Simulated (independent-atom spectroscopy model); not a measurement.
Model calculation of the angle-resolved photoelectron peak ratio of a uniform film on a substrate, with effective attenuation lengths from TPP-2M inelastic mean free paths (nominal band gaps) corrected for elastic scattering by the single-scattering albedo, Dirac-Hartree-Slater cross sections, magic-angle geometry in the dipole approximation. Angles are from the surface normal. Film HfN (13.76 g/cm³) on Si (2.33 g/cm³), photon energy 1486.7 eV, peaks Hf 4d5/2 (film) and Si 2s (substrate).

Attenuation lengths: 1.45 nm for the film peak in the film, 1.50 nm for the substrate peak in the film and 2.75 nm in the substrate.

Problem. The model is R = R∞·[1 − exp(−d/(L_f cos θ))]/exp(−d/(L_s cos θ)), with L_f and L_s the lengths of the film and substrate peaks in the film, and R∞ = 4.192 the ratio of the two bulk signals. How thick is the film?

| emission angle (°) | film/substrate ratio |
| --- | --- |
| 0 | 23.2 |
| 10 | 24.0 |
| 20 | 26.6 |
| 30 | 32.3 |
| 40 | 44.0 |
| 45 | 54.9 |
| 50 | 72.6 |
| 55 | 105 |

Solution. d = 2.8 nm. At normal emission 1 − exp(−d/L_f) = 0.856 and exp(−d/L_s) = 0.155, which gives R ≈ 23.2.
